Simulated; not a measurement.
Ru:
```yaml
crystal:
  lattice:
    - [2.54002, 0.00000, 0.00000]
    - [-1.27001, 2.19973, 0.00000]
    - [0.00000, 0.00000, 26.00000]
  atoms:
    - { symbol: Ru, position: [0.00000, 0.00000, 0.50000] }
```
The run is spin-polarised.
Free-standing layer in the xy plane with vacuum along z and no interaction between images.

Relaxed with PBE.

Question: All from PBE in a plane-wave PAW code, unless another level is named. Give the net moment.

Answer: 0.96 μB per atom.

Space group P6/mmm (flat triangular-type). The layer was typed in or built on a layer type; whether it exists free-standing was not checked. It is flat by the symmetry kept. Symmetry was held in the PBE relaxation; whether a distortion lowers the energy is not shown. Spin order of the final state: ferromagnetic, chosen from 2 collinear starts compared on coarse meshes (ties went to the first, and starts can fall back to one state), not a proven ground state. The moment is for a 30 × 30 × 1 k-mesh and 0.1 eV Gaussian smearing; with 18 × 18 × 1 and 0.05 eV, at nearly the same lattice constant, it was 0.81 μB.

Potentials: the later of the program's two PAW sets.
